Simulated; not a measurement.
## Ti₄SnS₈, first-principles data

Ti₄SnS₈:
```
CELL_PARAMETERS angstrom
      6.84635     0.00000     0.00000
     -3.42317     5.92911     0.00000
      0.00000     0.00000     7.03426
ATOMIC_POSITIONS crystal
  Ti 0.00000 0.00000 0.00000
  S  0.33335 0.16668 0.20553
  S  0.66667 0.33333 0.80131
  Ti 0.50000 0.50000 0.00000
  S  0.83332 0.66665 0.20553
  S  0.16668 0.83332 0.79447
  Ti 0.50000 0.00000 0.00000
  S  0.83332 0.16668 0.20553
  S  0.16668 0.33335 0.79447
  Ti 0.00000 0.50000 0.00000
  S  0.33333 0.66667 0.19869
  S  0.66665 0.83332 0.79447
  Sn 0.00000 0.00000 0.50000
```

Space group P-3m1 (No. 164); conventional cell a = 6.8463 Å, b = 6.8463 Å, c = 7.0343 Å, α = 90.00°, β = 90.00°, γ = 120.00°.

Method: DFT-r²SCAN with PAW potentials. Geometry: relaxed at this level of theory. Other levels are named where they apply.

### Cell and energy

| Quantity | Result |
|---|---|
| Volume per atom | 21.96 Å³ |
| Density | 3.30 g/cm³ |
| Formation energy from the elements (no fitted shifts) | -1.38 eV/atom |

### Electronic structure

| Item | Value |
|---|---|
| Electronic character | metallic (no gap) |
| Density of states at the Fermi level | 0.50 states/eV per atom (mean over ±0.08 eV) |
| Gap with spin–orbit coupling | none (metallic) |

### Magnetism

| Item | Value |
|---|---|
| Magnetic order | non-magnetic (starting moments vanished) |

### Mechanics

| Property | Value |
|---|---|
| Bulk modulus (Birch–Murnaghan fit) | 42.4 GPa |
| Pressure derivative B′ | 3.8 |

### Charges

| Property | Value |
|---|---|
| Bader charges | Ti +1.78 to +1.80, S -1.06 to -1.01, Sn +1.20 e |

The start of the workflow was typed in or built on a structure type; neither database checked (COD, Materials Project) lists it. Whether it is the stable phase at ambient conditions was not checked. The r²SCAN relaxation kept the symmetry of its start; whether a distortion lowers the energy is not shown. The workflow began spin-polarised and lost its moments. The references are the lowest solids computed at this level, not always the standard phases. Scalar-relativistic: spin–orbit coupling is off unless named, which matters more the heavier the elements.

Potentials: the earlier of the program's two PAW sets. The files were generated under PBE; for other functionals the program regenerates the frozen cores, and for LDA and PBEsol the local potential too.
